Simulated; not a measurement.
According to the unnamed program at the PBE level (PAW), GaP in the wurtzite structure (P6_3mc) relaxes to a = 3.882 Å, c = 6.395 Å. Ga has 4 nearest neighbours from 2.38 Å (tetrahedral); P has 4 nearest neighbours from 2.38 Å (tetrahedral). Its formation energy from the elements is -0.42 eV/atom, with no fitted shifts.

It is gapped at this level: 1.29 eV (direct). The valence maximum lies at Γ and the conduction minimum at Γ. Electrons at the band edge weigh 0.13, 0.13, 1.1 mₑ (principal values).

The bulk modulus is 76.3 GPa.

The workflow started from a Materials Project entry (that database holds measured and hypothetical structures alike); the Crystallography Open Database copy checked does not list it. It is not the phase usual at ambient conditions (space group No. 216). The PBE relaxation kept the symmetry of its start; whether a distortion lowers the energy is not shown. The references are the lowest solids computed at this level, not always the standard phases. Spin–orbit coupling is left out wherever it is not named.

Potentials: the later of the program's two PAW sets.
